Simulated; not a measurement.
# How far is this LaSiRu from the hull?

These are results of DFT PBE, scalar-relativistic, plane waves, PAW, not measurements. Settings: cutoff 420 eV, Γ-centred meshes spaced at most about 0.3 Å⁻¹, and about 0.25 Å⁻¹ or finer for metals (2π included), Gaussian smearing. No spin polarisation.

Formation energies are uncorrected and refer to the elements' standard structures at the same level.

All energies are static (0 K, no zero-point motion).

The competitors are the elements and 17 reference phases of this chemical system (from databases or known types, among them La5Ru2, La5Si3, La5Si4, La7Ru3, LaRu2, LaSi, LaSi2, LaSi2Ru), relaxed at the same level; other known phases may be missing.

The candidate was reached from: MnFeGe type (P6_3/mmc).

```cif
data_structure
_symmetry_space_group_name_H-M 'P6_3/mmc'
_symmetry_Int_Tables_number 194
_cell_length_a 4.1357
_cell_length_b 4.1357
_cell_length_c 8.7980
_cell_angle_alpha 90.000
_cell_angle_beta 90.000
_cell_angle_gamma 120.000
_cell_volume 130.32
loop_
_atom_site_label
_atom_site_type_symbol
_atom_site_symmetry_multiplicity
_atom_site_Wyckoff_symbol
_atom_site_fract_x
_atom_site_fract_y
_atom_site_fract_z
_atom_site_occupancy
La1 La 2 a 0.00000 0.00000 0.00000 1
Si1 Si 2 d 0.33333 0.66667 0.75000 1
Ru1 Ru 2 c 0.33333 0.66667 0.25000 1
```

**Question.** Is it stable, and against what?

**Answer.** Not the lowest form: another structure of the same formula lies lower. Its formation energy is -0.640 eV/atom. The lowest competing phase at this composition is this:

| phase | space group | source | share of atoms | ΔE_f (eV/atom) |
| --- | --- | --- | --- | --- |
| LaSiRu | P4/nmm (No. 129) | Materials Project | 1.0000 | -0.781 |

The candidate lies 141 meV/atom above this phase. The candidate matches no cell in the subsets of the Crystallography Open Database and the Materials Project at hand. It is metastable at best. Whether it is a true minimum wasn't tested by phonons.
